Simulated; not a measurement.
With DFT-PBE+D3(BJ) with PAW potentials, Ge2Sb2Te5 in the trigonal phase (P3m1; Pearson symbol hP9) relaxes to a = 4.245 Å, c = 17.333 Å. Te on 1a has 6 nearest neighbours from 3.01 Å (octahedral); Sb on 1b has 6 nearest neighbours from 3.01 Å (octahedral); Te on 1c has 6 nearest neighbours from 3.12 Å (octahedral); Sb on 1a has 6 nearest neighbours from 2.99 Å (octahedral). Its formation energy from the elements is -0.11 eV/atom, with no fitted shifts.

The Kohn–Sham gap is 0.21 eV (indirect). The electron mass is 0.050, 0.12, 6.0 mₑ (principal values). The hole mass is 0.066, 0.074, 2.5 mₑ (principal values).

The start of the workflow was typed in or built on a structure type; neither database checked (COD, Materials Project) lists it. It is not the phase usual at ambient conditions (space group No. 164). The cell was relaxed with PBE+D3(BJ) under the symmetry of its start; whether a distortion lowers the energy is not shown. The references are the lowest solids computed at this level, not always the standard phases. Scalar-relativistic: spin–orbit coupling is off unless named, which matters more the heavier the elements.

Potentials: the earlier of the program's two PAW sets.
